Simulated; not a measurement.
ZrS2:
```yaml
crystal:
  lattice:
    - [3.68577, 0.00000, 0.00000]
    - [-1.84289, 3.19197, 0.00000]
    - [0.00000, 0.00000, 6.76630]
  atoms:
    - { symbol: Zr, position: [0.00000, 0.00000, 0.00000] }
    - { symbol: S, position: [0.66667, 0.33333, 0.78597] }
    - { symbol: S, position: [0.33333, 0.66667, 0.21403] }
```

Relaxed with PBE. Special points in fractions of this cell's reciprocal vectors: Γ (0.000, 0.000, 0.000); M (0.500, 0.000, 0.000); K (0.333, 0.333, 0.000); A (0.000, 0.000, 0.500); L (0.500, 0.000, 0.500); H (0.333, 0.333, 0.500).

List the band energies nearest the valence-band maximum at these points for PBE (plane waves, PAW).

In eV from the valence-band maximum; about four levels below and three above (degenerate sets whole), none deeper than 8.9 eV; points with the same levels are listed once.

| k | below | above |
|---|---|---|
| Γ | -2.61 -2.61 -0.40 0.00 0.00 | 1.69 1.69 2.50 |
| M | -2.36 -2.20 -1.29 -0.96 | 1.24 3.35 3.64 |
| K | -3.09 -1.80 -1.80 -1.45 | 2.36 3.22 3.22 |
| A | -2.61 -2.61 -1.15 -0.02 -0.02 | 1.68 1.68 2.77 |
| L | -2.38 -2.16 -0.95 -0.91 | 1.14 3.35 3.63 |
| H | -3.01 -1.73 -1.73 -1.59 | 2.39 3.09 3.09 |

Space group P-3m1 (CdI2 type). Symmetry was held in the PBE relaxation. The run is not spin-polarised. The volume lies over 15 % above that of the usual cell of this phase: another minimum, or an error of the functional. A crystal of weakly bound layers computed without a dispersion correction: the cell and the soft elastic constants depend strongly on that. Scalar-relativistic: spin–orbit coupling is off unless named, which matters more the heavier the elements.

Potentials: the earlier of the program's two PAW sets.
